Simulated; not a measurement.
**MgCl2: what symmetry allows forces and stress to be**

```yaml
crystal:
  lattice:
    - [3.91382, -0.03933, 0.00000]
    - [-0.03933, 3.94037, 0.00000]
    - [0.00000, 0.00000, 5.58634]
  atoms:
    - { symbol: Mg, position: [0.50000, 0.50000, 0.01042] }
    - { symbol: Cl, position: [0.00000, 0.50000, 0.23908] }
    - { symbol: Cl, position: [0.50000, 0.00000, 0.75050] }
```

These are results of DFT PBE, scalar-relativistic, plane waves, PAW, not measurements.

Cutoff 420 eV; k points 6×6×4 on the computed 3-atom cell (Γ-centred); Gaussian smearing, width 0.02 eV; no spin polarisation.

This distorted cell has space group P2, with 2 operations.

Task: Without a calculation: in which directions can each atom feel a force?

Result: A force must be left unchanged by every operation that keeps its atom in place, so it lies in the space that those operations leave fixed. Atoms that the group maps onto each other feel forces of one size.
```json
{"atom": "Mg1", "site symmetry": "2", "operations at the site": "2", "equivalent to atom": "1", "allowed force (Cartesian)": "along (0.00, 0.00, 1.00)"}
{"atom": "Cl2", "site symmetry": "2", "operations at the site": "2", "equivalent to atom": "2", "allowed force (Cartesian)": "along (0.00, 0.00, 1.00)"}
{"atom": "Cl3", "site symmetry": "2", "operations at the site": "2", "equivalent to atom": "3", "allowed force (Cartesian)": "along (0.00, 0.00, 1.00)"}
```

That leaves 3 independent force components of 9, tied by 1 condition that the forces sum to zero, so 2 remain. A relaxation in this cell that keeps the symmetry moves the atoms in these directions alone.

Task: And the stress tensor?

Result: It must be invariant under the point group, which leaves 4 independent components: yz, xz vanish.

Task: Do the computed values obey this?

Result: Yes. Forces (eV/Å):
```
Mg1  0.000  0.000 -0.742
Cl2  0.000  0.000  0.187
Cl3  0.000  0.000  0.555
```

Stress (GPa, compression positive, xx yy zz yz xz xy): 1.11 -1.78 -0.53 0.00 0.00 0.05. The program imposes the same operations on density, forces and stress, so this confirms the analysis and is no independent test of the calculation.

The cell holds layers, and where no dispersion correction was added their binding is poorly described.

This form isn't the usual stable structure of the compound.

The PBE single point behind this (3 atoms in its input) took 4.5 s (wall time) on one thread (processor not recorded). The program was a development build.
